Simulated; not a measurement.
**Which starts lead to the lowest Be2CdS3 cell?**

Method: DFT PBE, scalar-relativistic, plane waves, PAW. The screen uses 420 eV, coarse Γ-centred meshes (up to 0.6 Å⁻¹ on the start cell), Gaussian smearing of 0.15 eV, tolerances of 0.08 eV/Å and 0.8 GPa and 16 steps at most, with the symmetry of each start kept. No spin polarisation. Energies are free energies per atom, good to about 0.1 eV/atom between metallic cells, end volumes are rough, and groups of ends are read at 0.1 Å.

The candidates are structure types from databases with the species swapped, cells proposed by chemical analogy and random cells on Wyckoff sites, with guessed sizes.

```tsv
#	made from	sites	V start (Å³/atom)
1	proposed by analogy (Cmc2_1)	Be 8b; Cd 4a; S 8b, 4a	17.4
2	proposed by analogy (I-4m2)	Be 4e; Cd 2a; S 4f, 2d	17.4
3	Nd2Al3Ge cell (Pmm2)	Be 1b, 1a; Cd 1d; S 1c, 1c, 1d	20.6
4	random sites (P4/mmm)	Be 2f; Cd 1d; S 2g, 1b	20.8
5	random sites (P6/mmm)	Be 2d; Cd 1b; S 2e, 1a	21.1
6	random sites (P6/mmm)	Be 2c; Cd 1a; S 2d, 1b	18.2
7	random sites (P-6m2)	Be 2g; Cd 1e; S 3j	22.1
8	Sm2GeRh3 cell (R-3m)	Be 6c; Cd 3b; S 9e	17.2
9	LuB2Os3 cell (P6/mmm)	Be 2c; Cd 1a; S 3g	17.2
10	random sites (Cmmm)	Be 4e; Cd 2c; S 4h, 2a	20.2
11	Ho2Ga3Cu cell (P3m1)	Be 1b, 1b; Cd 1a; S 1c, 1c, 1a	17.9
12	random sites (P6/mmm)	Be 2e; Cd 1a; S 3f	22.3
13	proposed by analogy (Imm2)	Be 4d; Cd 2a; S 4d, 2b	17.4
14	NaSn2Pd3 cell (P6mm)	Be 2b; Cd 1a; S 3c	18.5
15	random sites (P4/mmm)	Be 1c, 1d; Cd 1a; S 2g, 1b	21.1
16	Ti2CuSb3 cell (P-4m2)	Be 2g; Cd 1a; S 2g, 1b	18.4
17	random sites (P6/mmm)	Be 2c; Cd 1b; S 2e, 1a	19.8
18	random sites (P4/mmm)	Be 1c, 1b; Cd 1d; S 2f, 1a	20.2
19	proposed by analogy (P-3m1)	Be 2d; Cd 1a; S 2d, 1b	17.4
20	proposed by analogy (Cc)	Be 4a, 4a; Cd 4a; S 4a, 4a, 4a	17.4
21	random sites (P-3m1)	Be 2d; Cd 1b; S 1a, 2c	20.9
22	TeMo2S3 cell (P3m1)	Be 1b, 1c; Cd 1b; S 1c, 1c, 1b	16.4
23	Li3SmBi2 cell (P-3m1)	Be 2d; Cd 1a; S 2d, 1b	20.7
24	random sites (P-6m2)	Be 1a, 1c; Cd 1b; S 3k	19.3
25	random sites (P4/mmm)	Be 2h; Cd 1b; S 2f, 1a	20.0
26	Li3MnAs2 cell (P-4m2)	Be 2g; Cd 1d; S 1b, 1a, 1c	20.7
27	random sites (Cmmm)	Be 4l; Cd 2b; S 4f, 2a	20.6
28	Y2Co3Si cell (R-3m)	Be 6c; Cd 3a; S 9d	17.9
```

Question: What does the screen give?

Answer: The lowest end has space group Cmc2_1 (No. 36) and 17.6 Å³/atom; only candidate 1 reaches it. The lowest start before relaxing, candidate 2, ends close behind. 3 other ends lie within 0.1 eV/atom of it, so the top isn't resolved yet.

```
 #  E start (eV/atom)  E end (eV/atom)  end group  V end (Å³/atom)       finished  same end as
 1               0.86             0.00     Cmc2_1             17.6            yes            -
13               0.36             0.02       Imm2             17.6            yes            -
20               0.37             0.03         Cc             17.7            yes            -
 2               0.12             0.04      I-4m2             17.8            yes            -
22               0.99             0.41       P3m1             25.2  stopped early            -
19               0.55             0.48      P-3m1             18.1            yes            -
11               1.80             0.51       P3m1             18.1  stopped early            -
23               1.71             0.55      P-3m1             15.2            yes            -
28               2.01             0.65       R-3m             26.1  stopped early            -
14               1.49             0.66       P6mm             17.6  stopped early            -
 8               2.01             0.67       R-3m             26.8  stopped early           28
16               1.44             0.67      P-4m2             21.3            yes            -
21               3.29             0.68      P-3m1             18.1            yes            -
26               1.40             0.80      P-4m2             17.0            yes            -
 4               1.48             0.81     P4/mmm             18.8            yes            -
 9               1.06             0.82     P6/mmm             16.9            yes            -
 3               1.99             0.87       Pmm2             21.0  stopped early            -
 7               4.30             1.06      P-6m2             21.3  stopped early            -
27               1.47             1.17       Cmmm             18.9            yes            -
18               1.58             1.34     P4/mmm             18.6            yes            -
10               2.32             1.36       Cmmm             19.4  stopped early            -
25               1.53             1.43     P4/mmm             17.7            yes            -
17               2.03             1.47     P6/mmm             20.6            yes            -
 6               2.29             1.56     P6/mmm             16.5            yes            -
 5               3.75             1.60     P6/mmm             23.5            yes            -
15               2.80             1.60     P4/mmm             18.9            yes            -
24               4.14             1.77      P-6m2             30.1            yes            -
12               3.15             2.18     P6/mmm             30.7            yes            -
```

Energies count from the lowest end; groups are read at 0.1 Å. Cells stopped early, at the step cap or the time limit, are upper bounds. Ends are matched loosely, so a merged end can be a slightly distorted copy, and ends listed apart can be strained forms of one structure.

The runs shown took about 12 CPU minutes on Arm Neoverse V1, a shared host. Some candidate types were left out of the draw beforehand, so a known form may be missing.
